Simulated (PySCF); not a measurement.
## H3O3Si+ (cation, charge +1, singlet; SMILES O[Si+](O)O): values from several kinds of calculation

```tsv
quantity	value	level	conditions
highest occupied level	-20.81 eV	HF/def2-TZVPD, PySCF	[1]
highest occupied level	-14.69 eV	PBE/def2-TZVPD, PySCF	[2]
highest occupied level	-15.07 eV	r2SCAN/def2-TZVPD, PySCF	[2]
orbital gap	16.80 eV	HF/def2-TZVPD, PySCF	[1]
orbital gap	6.54 eV	PBE/def2-TZVPD, PySCF	[2]
orbital gap	7.41 eV	r2SCAN/def2-TZVPD, PySCF	[2]
```

[1] gas phase, geometry TPSSh-D3(BJ)/def2-SVP. [2] gas phase, geometry r2SCAN-D4/def2-SVP.

Levels differ between rows, so values are not all on one footing.
